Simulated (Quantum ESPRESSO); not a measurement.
```
YO4P
1.0
   -3.44735     3.44735     3.01380
    3.44735    -3.44735     3.01380
    3.44735     3.44735    -3.01380
Y P O
2 2 8
Direct
  0.75000   0.25000   0.50000
  0.00000   0.00000   0.00000
  0.50000   0.50000   0.00000
  0.25000   0.75000   0.50000
  0.16337   0.33924   0.82413
  0.08924   0.76511   0.67587
  0.51511   0.33924   0.17587
  0.08924   0.41337   0.32413
  0.58663   0.91076   0.67587
  0.66076   0.83663   0.17587
  0.23489   0.91076   0.32413
  0.66076   0.48489   0.82413
```
The cell was made here from an entry of the Crystallography Open Database (unchecked): atoms relaxed with PBE in the measured cell (PBE without dispersion, pw.x of a modified build of Quantum ESPRESSO, symmetry kept).  Stability against distortions was not tested. The run has no spin polarisation.

A lattice sum over point charges, one formal value an element (Y +3, P +5, O -2), with no Sternheimer factor, costs far less than a self-consistent run. Taken along the main axis of each site's self-consistent tensor, it gives:

```csv
site,"V along that axis, point charges (a.u.)"
"Y (atoms 1, 2)",0.034
"P (atoms 3, 4)",-0.025
"O (atoms 5, 6, 7, 8, 9, 10, …)",0.358
```

Task: How do the values of a PBE PAW density (pw.x of Quantum ESPRESSO, JTH datasets) with the all-electron reconstruction of Petrilli and co-workers compare?

Result: 
| site | Vzz, PAW (a.u.) | PAW over point charges |
|---|---|---|
| Y | -0.241 | -7.2 |
| P | -0.091 | 3.6 |
| O | 0.940 | 2.6 |
Along that axis the sign differs on Y.  Cores are frozen. Against all-electron runs on small test molecules, this scheme's |Vzz| missed by −2 to +6 % on O. Y, P had no test against all-electron runs.
